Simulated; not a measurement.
# How far is this Zn7O from the hull?

Computed with DFT PBE, scalar-relativistic, plane waves, PAW. All cells share a 420 eV cutoff and Γ-centred k meshes spaced about 0.3 Å⁻¹ or finer (0.25 for metals, 2π included). No spin polarisation.

Energies over the elements count from the elements' standard structures at the same level (O₂ as a molecule), with no fitted energy shifts.

Temperature and zero-point effects are left out.

The competitors are the elements and 3 reference phases of this chemical system (from databases or known types: Zn5O12, ZnO, ZnO2), relaxed at the same level; other known phases may be missing.

The candidate was reached from: a cell proposed by chemical analogy.

```cif
data_structure
_symmetry_space_group_name_H-M 'P3m1'
_symmetry_Int_Tables_number 156
_cell_length_a 2.9928
_cell_length_b 2.9928
_cell_length_c 15.3184
_cell_angle_alpha 90.000
_cell_angle_beta 90.000
_cell_angle_gamma 120.000
_cell_volume 118.83
loop_
_atom_site_label
_atom_site_type_symbol
_atom_site_symmetry_multiplicity
_atom_site_Wyckoff_symbol
_atom_site_fract_x
_atom_site_fract_y
_atom_site_fract_z
_atom_site_occupancy
Zn1 Zn 1 b 0.33333 0.66667 0.73381 1
Zn2 Zn 1 c 0.66667 0.33333 0.86704 1
Zn3 Zn 1 b 0.33333 0.66667 0.46374 1
Zn4 Zn 1 a 0.00000 0.00000 0.59820 1
Zn5 Zn 1 a 0.00000 0.00000 0.99604 1
Zn6 Zn 1 b 0.33333 0.66667 0.18626 1
Zn7 Zn 1 a 0.00000 0.00000 0.32730 1
O1 O 1 a 0.00000 0.00000 0.12160 1
```

Problem. Where does it stand against these competitors?

Solution. Not stable. Its formation energy is -0.242 eV/atom. The lowest competing mixture at this composition is this:

```csv
phase,space group,source,share of atoms,ΔE_f (eV/atom)
Zn,-,element,0.7500,-0.0039
ZnO,P6_3mc (No. 186),Materials Project,0.2500,-1.424
```

The lowest database cell of Zn (-0.0039) lies slightly below the reference, hence the non-zero entry.

The mixture lies at -0.359 eV/atom, and the candidate lies 117 meV/atom above it. It is metastable at best. Phonons aren't part of this comparison.
